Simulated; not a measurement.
According to the unnamed program at the PBE+D3(BJ) level (PAW), Ge2Sb2Te5 in the trigonal phase (P3m1; Pearson symbol hP9) relaxes to a = 4.245 Å, c = 17.333 Å. Te on 1a has 6 nearest neighbours from 3.01 Å (octahedral); Sb on 1b has 6 nearest neighbours from 3.01 Å (octahedral); Te on 1c has 6 nearest neighbours from 3.12 Å (octahedral); Sb on 1a has 6 nearest neighbours from 2.99 Å (octahedral). Its formation energy from the elements is -0.11 eV/atom, with no fitted shifts.

It is gapped at this level: 0.21 eV (indirect). Electrons at the band edge weigh 0.050, 0.12, 6.0 mₑ (principal values). The hole mass is 0.066, 0.074, 2.5 mₑ (principal values).

The start of the workflow was typed in or built on a structure type; neither database checked (COD, Materials Project) lists it. It is not the phase usual at ambient conditions (space group No. 164). Symmetry was held in the PBE+D3(BJ) relaxation; its stability against distortions is not shown here. The references are the lowest solids computed at this level, not always the standard phases. Scalar-relativistic: spin–orbit coupling is off unless named, which matters more the heavier the elements.

Potentials: the earlier of the program's two PAW sets.
